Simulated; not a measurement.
LiBr:
```yaml
crystal:
  lattice:
    - [0.00000, 2.74004, 2.74004]
    - [2.74004, 0.00000, 2.74004]
    - [2.74004, 2.74004, 0.00000]
  atoms:
    - { symbol: Li, position: [0.00000, 0.00000, 0.00000] }
    - { symbol: Br, position: [0.50000, 0.50000, 0.50000] }
```

DFT-r²SCAN with PAW potentials gives a gap of 5.87 eV without spin–orbit coupling, maximum on the K–Γ line, 82 % of the way from K, minimum at Γ.

**Question.** What happens when spin–orbit coupling is switched on?

**Answer.** The gap decreases by 0.17 eV, to 5.70 eV; maximum at Γ, minimum at Γ.

**Question.** Give the electron effective mass with spin–orbit coupling.

**Answer.** 0.36 mₑ (isotropic).

**Question.** Give the hole effective mass with spin–orbit coupling, band 1 of 2 at the edge.

**Answer.** 1.4 along [100], 3.2 along [110], 4.7 along [111] (mₑ).

**Question.** Give the hole effective mass with spin–orbit coupling, band 2 of 2 at the edge.

**Answer.** 0.64 along [100], 0.51 along [110], 0.49 along [111] (mₑ).

Space group Fm-3m (rock salt). The cell was relaxed with r²SCAN under the symmetry of its start; phonons on a q-mesh show no instability.

Potentials: the later of the program's two PAW sets.
